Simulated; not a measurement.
FeBiO$_{3}$:
```
CELL_PARAMETERS angstrom
      0.00000     3.89454     3.89454
      3.89454     0.00000     3.89454
      3.89454     3.89454     0.00000
ATOMIC_POSITIONS crystal
  Bi 0.75000 0.75000 0.75000
  Fe 0.00000 0.00000 0.00000
  O  0.25000 0.75000 0.75000
  O  0.25000 0.25000 0.75000
  O  0.25000 0.75000 0.25000
  Bi 0.25000 0.25000 0.25000
  Fe 0.50000 0.50000 0.50000
  O  0.75000 0.25000 0.25000
  O  0.75000 0.75000 0.25000
  O  0.75000 0.25000 0.75000
```
Starting moments (μB, in the order of the atoms Bi Fe O O O Bi Fe O O O): 0.0 3.9 0.0 0.0 0.0 0.0 -3.9 0.0 0.0 0.0.

Relaxed with r²SCAN. Special points in fractions of this cell's reciprocal vectors: Γ (0.000, 0.000, 0.000); X (0.500, 0.000, 0.500); U (0.625, 0.250, 0.625); K (0.375, 0.375, 0.750); L (0.500, 0.500, 0.500); W (0.500, 0.250, 0.750).

Question: List the band energies nearest the valence-band maximum at these points for the unnamed program at the r²SCAN level (PAW).

Answer: In eV from the valence-band maximum; about four levels below and three above (degenerate sets whole), none deeper than 8.9 eV; points with the same levels are listed once.

| k | below | above |
|---|---|---|
| Γ ↑ | -1.51 -1.51 -1.51 -1.19 -1.19 | 1.57 1.57 1.57 |
| X ↑ | -1.97 -1.47 -1.23 -1.20 | 0.26 1.86 1.90 |
| U ↑ | -1.87 -1.77 -0.96 -0.56 | 1.09 1.97 2.08 |
| L ↑ | -2.16 -1.98 0.00 0.00 | 0.78 1.24 1.78 1.78 |
| W ↑ | -1.88 -1.88 -1.20 -0.50 | 1.73 1.76 2.00 2.00 |

Space group Pm-3m (cubic perovskite). A made-up cell: these elements were put on the sites of a structure type; neither database checked (COD, Materials Project) lists it. It is not the phase usual at ambient conditions (space group No. 161). The cell was relaxed with r²SCAN under the symmetry of its start, as lowered by the spin order; its stability against distortions is not shown here. Magnetic state: antiferromagnetic, chosen from 4 collinear starts compared on coarse meshes (ties went to the first, and starts can fall back to one state), not a proven ground state. Other orbital occupations within this spin state were not tried. No Hubbard U is applied. Point labels and valley counts follow the cell and symmetry of the run, lower than the named group. Scalar-relativistic: spin–orbit coupling is off unless named, which matters more the heavier the elements.

Potentials: the later of the program's two PAW sets.
